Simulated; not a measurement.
MoN$_{2}$:
```xyz
3
Lattice="1.4838 0.8567 4.7450 -1.4838 0.8567 4.7450 0.0000 -1.7133 4.7450" Properties=species:S:1:pos:R:3 pbc="T T T"
Mo     0.0000     0.0000    14.2315
N      0.0000     0.0000     5.8420
N      0.0000     0.0000     3.6424
```
Starting moments (μB, in the order of the atoms Mo N N): 0.1 0.6 0.6.

Relaxed with r²SCAN+D4. Special points in fractions of this cell's reciprocal vectors: Γ (0.000, 0.000, 0.000); T (0.500, 0.500, 0.500); H2 (0.812, 0.188, 0.500); H0 (0.500, -0.188, 0.188); L (0.500, 0.000, 0.000); S0 (0.344, -0.344, 0.000); S2 (0.656, 0.000, 0.344); F (0.500, 0.000, 0.500).

Task: List the band energies nearest the Fermi level at these points for DFT-r²SCAN+D4 with PAW potentials.

Result: In eV from the Fermi level; about four levels below and three above (degenerate sets whole), none deeper than 8.9 eV; points with the same levels are listed once.

```
k                             below                above
----  -----------------------------  -------------------
Γ ↑         -5.19 -5.19 -3.08 -3.08  0.13 1.66 3.72 3.72
T ↑   -5.22 -5.22 -3.02 -3.02 -1.98       2.12 3.80 3.80
H2 ↑        -3.81 -2.30 -1.21 -0.73       0.93 5.05 5.14
L ↑         -4.08 -2.24 -0.74 -0.06       2.69 3.09 5.53
S0 ↑        -3.92 -2.11 -1.34 -0.69       0.85 5.07 5.19
F ↑         -4.23 -2.44 -1.30 -0.08       2.71 3.00 5.26
Γ ↓         -4.85 -4.85 -2.65 -2.65  2.77 2.86 4.04 4.04
T ↓   -4.88 -4.88 -4.73 -2.59 -2.59  0.05 3.73 4.12 4.12
H2 ↓        -3.38 -2.79 -1.50 -0.36       0.65 1.40 5.69
L ↓         -4.38 -3.85 -3.41 -1.71       0.92 1.50 3.14
S0 ↓        -3.51 -2.81 -1.39 -0.34       0.59 1.32 5.71
F ↓         -4.24 -3.94 -3.09 -1.90       0.76 1.05 3.17
```

Space group R3m. The start of the workflow was typed in or built on a structure type; neither database checked (COD, Materials Project) lists it. Its standing as an ambient phase is unchecked. The cell was relaxed with r²SCAN+D4 under the symmetry of its start; its stability against distortions is not shown here. Magnetic state: ferromagnetic, chosen from 2 collinear starts compared on coarse meshes (ties went to the first, and starts can fall back to one state), not a proven ground state. Its formation energy is positive at this level, so the cell may be metastable or incomplete. Other orbital occupations within this spin state were not tried. No Hubbard U is applied. Spin–orbit coupling is left out wherever it is not named.

Potentials: the earlier of the program's two PAW sets. The files were generated under PBE; for other functionals the program regenerates the frozen cores, and for LDA and PBEsol the local potential too.
